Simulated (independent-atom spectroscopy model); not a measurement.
**LiCoP₂O₇: electron backscattering and penetration**

Material: LiCoP₂O₇, density 3.386 g/cm³ (from a DFT-relaxed cell). Monte Carlo simulation with 6000 electron tracks, free-atom Dirac elastic cross sections and the Joy-Luo stopping power; no straggling, secondaries or channelling.

Beam tilt 0° from the normal.

| beam (keV) | backscatter coefficient | mean exit energy / beam energy | depth holding 99 % of tracks (nm) | median deposition depth (nm) | radius holding 90 % of exits (nm) |
| --- | --- | --- | --- | --- | --- |
| 3 | 0.16 | 0.62 | 110 | 40 | 61 |
| 10 | 0.16 | 0.60 | 790 | 290 | 490 |
| 15 | 0.16 | 0.61 | 1600 | 590 | 940 |

Run: 0.92 s of CPU time on 1 thread of Intel(R) Xeon(R) Processor @ 2.60GHz (shared host), peak memory 0.87 GiB.
